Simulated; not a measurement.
## Settings compared: PaRh3

The input file (plane waves):

```yaml
crystal:
  lattice:
    - [3.927681, 0.073934, -0.030492]
    - [0.073934, 4.089067, 0.091763]
    - [-0.030492, 0.091763, 4.005933]
  atoms:
    - { symbol: Rh, position: [0.008141, 0.518666, 0.502487] }
    - { symbol: Rh, position: [0.500993, 0.996901, 0.51054] }
    - { symbol: Rh, position: [0.498754, 0.499084, 0.002324] }
    - { symbol: Pa, position: [0.001173, 0.001309, 0.999798] }
kpoints:
  mp_grid: { grid: [5, 5, 5], shift: [0.0, 0.5, 0.0] }
magnetization:
  spin_polarized: false
scf:
  occupations: { method: fermi_dirac }
hamiltonian:
  pseudopotentials: { kind: paw }
  xc: r2scan
basis:
  ecutwfc: 500
output:
  forces: true
  stress: true
  eigenvalues: true
```

Launch command:

```bash
dft run input.yaml --threads 1 --pin off --max-ram 2560MiB --backend cpu --events-out ev --progress --plain --runs-dir out
```

Origin of the cell: a strained cell with displaced atoms, so it need not be a known compound.

The smearing width isn't typed, so it takes its default of 0.1 eV.

Output of this run (shortened):

```
SCF iter   1: F=—  HF=-32913.525729 eV  Δρ=1.64e-1  dr2=2.29e1  dr2_τ=7.07e-1
SCF iter   2: F=—  HF=-32906.637407 eV  Δρ=3.12e-2  dr2=5.39e-1  dr2_τ=4.23e-1
SCF iter   3: F=—  HF=-32906.960778 eV  Δρ=1.80e-2  dr2=1.62e-1  dr2_τ=1.02e-2
SCF iter   4: F=—  HF=-32907.001623 eV  Δρ=7.79e-3  dr2=5.54e-2  dr2_τ=5.64e-3
SCF iter   5: F=—  HF=-32906.992321 eV  Δρ=2.78e-3  dr2=7.14e-3  dr2_τ=6.90e-4
[… 5 lines left out …]
SCF iter  11: F=—  HF=-32906.992201 eV  Δρ=1.37e-4  dr2=1.79e-5  dr2_τ=1.54e-6
SCF iter  12: F=—  HF=-32906.992201 eV  Δρ=4.03e-5  dr2=4.94e-7  dr2_τ=2.68e-8
SCF iter  13: F=—  HF=-32906.992201 eV  Δρ=9.58e-6  dr2=7.55e-8  dr2_τ=3.04e-9
SCF iter  14: F=—  HF=-32906.992201 eV  Δρ=8.20e-6  dr2=7.05e-8  dr2_τ=4.95e-9
SCF iter  15: F=-32906.992201 eV  HF=-32906.992201 eV  Δρ=7.90e-6  dr2=8.38e-8  dr2_τ=1.11e-9
SCF 1 converged in 15 iterations: F = -32906.992201 eV  dr2 = 8.38e-8
SCF converged after 15 iterations
Free energy (F): -32906.992201 eV
Harris-Foulkes:  -32906.992201 eV  (|F-HF|=7.59e-8)
Internal energy: -32906.884134 eV  (E = F + TS)
E sigma→0 (E₀):  -32906.938167 eV
Entropy (-TS):   -0.108067 eV (-27.017 meV/atom)
Fermi energy:    21.973054 eV
--- Per-component energies (eV) ---
  E_band       = -229.389930
  E_kinetic    = 1980.199218
  E_local      = -5503.420578  (includes V_loc(G=0)·N_el)
  E_nonlocal   = 1252.770429
  E_hartree    = 2017.906741
  E_xc         = -875.631602
  E_vxc        = -1145.265659  (∫ρ·V_xc dr)
  E_paw        = -23297.217955  (= ΣΔE_a)
  E_vpaw       = -924.430510  (= ΣTr[D̂ρ^β])
  E_aug_tail   = 0.001904  (compensation charges beyond the density's cutoff)
  E_vtau       = 74.950537  (kinetic-family band-sum trace: ∫τ·v_τ [+ j·A + Jᵃ·Aᵃ] dr)
  E_ewald      = -8480.579357
  E_core_change = -0.912933  (= ΣΔE_core)
  E_smearing   = -0.108067  (= −TS)
  Σ components = -32906.992201   (vs F -32906.992201, Δ=0.00e0)
--- Forces (eV/Å), atoms counted from 1 ---
  atom   1  Rh    -0.233690    -0.682337     0.032201
  atom   2  Rh     0.008136     0.487418    -0.360637
  atom   3  Rh     0.229457     0.014927     0.157217
  atom   4  Pa    -0.003901     0.179983     0.171213
  max |Σ_I F_I| component: 8.57e-6 eV/Å
--- Stress (GPa, compression-positive) ---
        8.394055      -3.472579       1.586212
       -3.472577       1.304548      -3.876035
        1.586212      -3.876034       5.329213
  P = ⅓ Tr σ = 5.0093 GPa (50.093 kbar)
```

The same input was run again with these changes:

1. `basis.ecutwfc` 500 → "350 eV"; `scf.lower_state_search` default → full
2. `basis.ecutrho_ratio` default → 6
3. `scf.n_extra_bands` default → 32
4. `scf.max_iter` default → 1

```
 run                end  SCF iterations  P (GPa)  max force component (eV/Å)  moment (μB)  ΔE(σ→0) (meV/atom)
base          converged              15     5.01                       0.682            –                   0
   1          converged              15     4.99                       0.679            –               15.23
   2          converged              15     5.01                       0.682            –                0.01
   3          converged              15     5.01                       0.682            –                0.00
   4  SCF not converged               1        –                           –            –                   –
```

Energies are compared only where functional, datasets, charge and starting cell are the same.

Not properties of the system: run 1 (too coarse or loose: `basis.ecutwfc` = "350 eV").

Caveats of the base run: no moments, though an odd count or open d shells may carry them; no spin-orbit coupling, though heavy elements are present; the k mesh is coarse if the cell is a metal.

Run 1: the cutoff lies below the datasets' advice.

Time of the base run: 160 s of wall time on 1 CPU thread(s) of a shared host, from the program's own first density.
